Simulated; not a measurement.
Bi₂S₃, one structure, two calculations

Cell: a computed structure from the Materials Project (it need not be an observed phase), taken as it stands.

Space group Pnma (No. 62); a = 11.5936, b = 3.9978, c = 11.1606 Å.

```
site  Wyckoff  site symmetry       x       y       z
 Bi1       4c            .m.  0.0176  0.2500  0.3263
 Bi5       4c            .m.  0.1565  0.7500  0.0326
  S9       4c            .m.  0.4518  0.7500  0.3712
 S13       4c            .m.  0.1216  0.7500  0.4436
 S17       4c            .m.  0.7106  0.2500  0.3087
```

One atom of each set is listed.

First run. Method: Kohn–Sham DFT, PBE, plane waves and PAW, scalar-relativistic, 420 eV cutoff, Γ-centred 3×7×3 k-points, Fermi–Dirac smearing 0.02 eV.

| site | V_zz (10²¹ V/m²) | η |
| --- | --- | --- |
| Bi1 | -11.00 | 0.79 |
| Bi5 | -21.9 | 0.11 |
| S9 | 4.92 | 0.82 |
| S13 | -9.30 | 0.27 |
| S17 | -3.24 | 0.40 |

Second run. The same atoms and settings, except that the functional is r2SCAN and the cutoff is 500 eV.

Task: What does the second run give?

Result: 

```json
{"site": "Bi1", "V_zz": "-12.61", "η": "0.81", "change of V_zz": "-1.61"}
{"site": "Bi5", "V_zz": "-25.0", "η": "0.11", "change of V_zz": "-3.10"}
{"site": "S9", "V_zz": "5.31", "η": "0.73", "change of V_zz": "+0.39"}
{"site": "S13", "V_zz": "-9.39", "η": "0.29", "change of V_zz": "-0.09"}
{"site": "S17", "V_zz": "-3.37", "η": "0.31", "change of V_zz": "-0.13"}
```

The largest change of V_zz is on Bi5, from -21.9 to -25.0. In per cent, |V_zz| changes by +14 to +15 on Bi, +1 to +8 on S (all sites that start above 0.5).

Spin–orbit coupling is left out, which by the program's warning shifts gradients at and beside heavy atoms such as Bi by some per cent, and by up to a factor of two.

Of two timed runs behind this (inputs of 20 atoms), the shorter took 1.7 min of wall time and the longer 3.4 min, on 2 threads of Intel Xeon at 2.5 GHz (Skylake/Cascade Lake). Launch command: `dft run input.yaml --threads 2 --pin off --max-ram 5120MiB --backend cpu --events-out ev --progress --plain --runs-dir out`. The hosts were shared with other jobs. The program was a development build.
